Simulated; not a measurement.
Band gap from PBEsol minus that from HSE06 (eV), each on its own relaxed cell (plane waves, PAW; no spin–orbit coupling, no Hubbard U), by class (classes overlap):

| class | phases | mean | median | mean absolute | 10th percentile | 90th percentile | share above zero (%) |
|---|---|---|---|---|---|---|---|
| transition-metal oxides | 15 | -1.58 | -1.56 | 1.58 | -1.75 | -1.37 | 0 |
| halides | 36 | -1.64 | -1.44 | 1.64 | -2.49 | -1.04 | 0 |
| sulfides, selenides and tellurides | 30 | -1.07 | -1.04 | 1.07 | -1.36 | -0.60 | 0 |
| nitrides | 12 | -1.24 | -1.23 | 1.24 | -1.55 | -1.01 | 0 |
| crystals with elements from indium on | 41 | -1.13 | -1.06 | 1.13 | -1.72 | -0.63 | 0 |
| all crystals | 125 | -1.34 | -1.26 | 1.34 | -2.17 | -0.74 | 0 |

Some cases that may be named, with their rank among the 125 from the lowest: MnF2, rutile -2.77 eV (rank 1); MnS, nearly rock salt -2.60 eV (rank 3); NaH, rock salt -1.23 eV (rank 66); MgS, wurtzite -1.22 eV (rank 67); HgS, zinc blende -0.37 eV (rank 123); InAs, zinc blende -0.36 eV (rank 124).

The phases are those computed here (of each formula those with measured values and the lowest at some level), not a balanced benchmark, and neither functional is the truth. Pairs that end in unlike spin orders or unlike minima (c/a over 6 % apart, 30 % for weakly bound crystals), magnets with 4f shells, solids of gases and phases set aside for tests are left out.

5 of the phases carry moments, in the orders computed and without U.

Spin orders computed, not proven ground states: MnF2, rutile with PBEsol antiferromagnetic; MnF2, rutile with HSE06 antiferromagnetic; MnS, nearly rock salt with PBEsol antiferromagnetic; MnS, nearly rock salt with HSE06 antiferromagnetic. Built on a structure type that need not be the filed one of that space group: MgS, wurtzite. Standing as an ambient phase not checked: MgS, wurtzite. All cells were relaxed under the symmetry of their starts (and spin orders); stability against distortions was not tested throughout. Cells of antiferromagnets are given as chemical subcells. No Hubbard U is applied. Spin–orbit coupling is left out wherever it is not named.

Potentials: the later of the program's two PAW sets.

The program is a plane-wave DFT code.
